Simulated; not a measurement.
Nb₂SiTe₄ in space group P2_1/c (No. 14; Pearson symbol mP28), DFT-PBE with PAW potentials, all energies at zero smearing, with the estimated change up to a 700 eV cutoff added, with one set of potentials and settings (totals compare only within such a set). Cell of 28 atoms (8 Nb, 4 Si, 16 Te): -150654.988 eV.

```tsv
element	reference phase	E (eV/atom)
Nb	Im-3m, 1 atoms in the cell	-4552.2836
Si	Fd-3m, 2 atoms in the cell	-635.8096
Te	P3_221, 3 atoms in the cell	-6979.9590
```

Formation energy per atom, worked out: (-150654.988 − 8×(-4552.2836) − 4×(-635.8096) − 16×(-6979.9590))/28 = -0.505 eV/atom (-49 kJ per mol of atoms), at 0 K, without zero-point energy or fitted corrections.

The first step of the workflow began from a Materials Project structure, measured or hypothetical; the Crystallography Open Database copy checked does not list it. Whether it is the stable phase at ambient conditions was not checked. The cell was relaxed with PBE under the symmetry of its start; its stability against distortions is not shown here. No spin polarisation was allowed. A crystal of weakly bound layers computed without a dispersion correction: the cell and the soft elastic constants depend strongly on that. The references are the lowest solids computed at this level, not always the standard phases. Scalar-relativistic: spin–orbit coupling is off unless named, which matters more the heavier the elements.

Potentials: the later of the program's two PAW sets.
